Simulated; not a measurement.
Total density of states per atom from r²SCAN+D4 (plane waves, PAW), in 0.25 eV bins, energy from the Fermi level:

(E (eV), states/eV/atom): (-7.85, 0.23); (-7.60, 0.60); (-7.35, 0.78); (-7.10, 0.43); (-6.85, 1.30); (-6.60, 0.81); (-6.35, 0.28); (-6.10, 0.69); (-5.85, 1.03); (-5.60, 1.14); (-5.35, 0.46); (-5.10, 0.10); (-4.85, 0.00); (-4.60, 0.00); (-4.35, 0.00); (-4.10, 0.00); (-3.85, 0.00); (-3.60, 0.00); (-3.35, 0.00); (-3.10, 0.00); (-2.85, 0.09); (-2.60, 0.11); (-2.35, 0.12); (-2.10, 0.13); (-1.85, 0.15); (-1.60, 0.20); (-1.35, 0.13); (-1.10, 0.09); (-0.85, 0.06); (-0.60, 0.10); (-0.35, 0.26); (-0.10, 0.29); (0.15, 0.33); (0.40, 0.28); (0.65, 0.27); (0.90, 0.27); (1.15, 0.28); (1.40, 0.31); (1.65, 0.48); (1.90, 1.02); (2.15, 0.73)

Problem. Pick the material that matches.
(A) Zr2H2NO2, M2XT2 MXene (fcc sites)-type layer
(B) Mo2H2NO2, M2XT2 MXene (hcp sites)-type layer
(C) W2NTe2, M2XT2 MXene (hcp sites)-type layer
(D) Zr2NS2, M2XT2 MXene (fcc sites)-type layer

Solution. A, Zr2H2NO2, M2XT2 MXene (fcc sites)-type layer

Space group P-3m1 (M2XT2 MXene (fcc sites)-type). The layer was typed in or built on a layer type; whether it exists free-standing was not checked. Symmetry was held in the r²SCAN+D4 relaxation; its stability against distortions is not shown here. The workflow began spin-polarised and lost its moments. Scalar-relativistic: spin–orbit coupling is off unless named, which matters more the heavier the elements.

Potentials: the later of the program's two PAW sets.
